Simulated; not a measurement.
**NaVAsO5: Contact hyperfine fields**

Cell: a computed structure from the Materials Project (it need not be an observed phase), its atoms then relaxed with PBE in this cell.

```yaml
crystal:
  lattice:
    - [6.80705, 0.00000, 0.00000]
    - [0.00000, 8.87978, 0.00000]
    - [-3.00440, 0.00000, 6.55907]
  atoms:
    - { symbol: Na, position: [0.24228, 0.57925, 0.23052] }
    - { symbol: Na, position: [0.75772, 0.07925, 0.26948] }
    - { symbol: Na, position: [0.75772, 0.42075, 0.76948] }
    - { symbol: Na, position: [0.24228, 0.92075, 0.73052] }
    - { symbol: V, position: [0.74488, 0.73933, 0.52353] }
    - { symbol: V, position: [0.25512, 0.23933, 0.97647] }
    - { symbol: V, position: [0.25512, 0.26067, 0.47647] }
    - { symbol: V, position: [0.74488, 0.76067, 0.02353] }
    - { symbol: As, position: [0.24945, 0.56485, 0.74789] }
    - { symbol: As, position: [0.75055, 0.06485, 0.75211] }
    - { symbol: As, position: [0.75055, 0.43515, 0.25211] }
    - { symbol: As, position: [0.24945, 0.93515, 0.24789] }
    - { symbol: O, position: [0.43388, 0.69220, 0.90270] }
    - { symbol: O, position: [0.56612, 0.19220, 0.59730] }
    - { symbol: O, position: [0.56612, 0.30780, 0.09730] }
    - { symbol: O, position: [0.43388, 0.80780, 0.40270] }
    - { symbol: O, position: [0.63714, 0.54331, 0.38004] }
    - { symbol: O, position: [0.36286, 0.04331, 0.11996] }
    - { symbol: O, position: [0.36286, 0.45669, 0.61996] }
    - { symbol: O, position: [0.63714, 0.95669, 0.88004] }
    - { symbol: O, position: [0.75292, 0.69007, 0.74811] }
    - { symbol: O, position: [0.24708, 0.19007, 0.75189] }
    - { symbol: O, position: [0.24708, 0.30993, 0.25189] }
    - { symbol: O, position: [0.75292, 0.80993, 0.24811] }
    - { symbol: O, position: [0.84509, 0.95566, 0.60891] }
    - { symbol: O, position: [0.15491, 0.45566, 0.89109] }
    - { symbol: O, position: [0.15491, 0.04434, 0.39109] }
    - { symbol: O, position: [0.84509, 0.54434, 0.10891] }
    - { symbol: O, position: [0.05120, 0.82161, 0.07987] }
    - { symbol: O, position: [0.94880, 0.32161, 0.42013] }
    - { symbol: O, position: [0.94880, 0.17839, 0.92013] }
    - { symbol: O, position: [0.05120, 0.67839, 0.57987] }
```

Atoms are numbered from 1 in the order listed; like atoms form one site, named after its first atom.

Method: Kohn–Sham DFT, PBE, plane waves and PAW, scalar-relativistic, collinear spin, 420 eV cutoff, Γ-centred 6×4×5 k-points, Fermi–Dirac smearing 0.05 eV. Start moments as typed (μB): 0 0 0 0 -1 1 1 -1 0 0 0 0 0 0 0 0 0 0 0 0 0 0 0 0 0 0 0 0 0 0 0 0 by atom.

B_c = (2μ₀/3)μB(ρ↑ − ρ↓), with the spin density averaged over the Thomson radius around the nucleus, 7.77 T per e/Å³, positive along the up direction of the run. The valence column is what the valence and semicore waves of the PAW files give as listed; the rest comes from solving these waves and the inner shells again in each spin's potential.

Question: Give the site moments and the Fermi-contact fields.

Answer: The cell's net moment is 0.00 μB. One atom of each set is listed; on Na, V, As, O13, O17, O21, O25 and O29 some atoms of the set carry the same values with the opposite sign.

```
site  atom  m (μB)  B_c (T)  valence column (T)  rest (T)
  Na     1    0.00     -0.2                -0.2       0.0
   V     5   -0.67      8.2                -4.6      12.8
  As     9    0.00      5.6                 5.4       0.2
 O13    13    0.00      0.4                 0.4       0.0
 O17    17    0.00     -0.2                -0.1      -0.1
 O21    21    0.07      0.6                 1.6      -0.9
 O25    25    0.00     -0.2                -0.2       0.0
 O29    29   -0.01      0.4                 0.3       0.1
```

The magnetic order is the one that the run reached from its start moments, not necessarily the measured one. Semilocal functionals underestimate core polarisation, so for a given moment the contact field on a magnetic ion comes out too small, by up to a factor of two. Orbital and dipolar fields are left out; they are small for half-filled shells and for d³ or d⁸ ions in regular octahedra, but can rival the contact field on other open-shell ions. The positions come from a relaxation that may have had another order of the moments. Fields under about 2 T can be off by more than a tenth.

Hardware: 4 threads of Intel Xeon 6975P-C (Granite Rapids) (x86_64; 16 cores open to the job, memory cap 8.0 GiB, no GPU), a shared host with a load of 1.5 a core. Wall time 4.8 min, CPU time 18 min, peak memory 4.6 GiB.
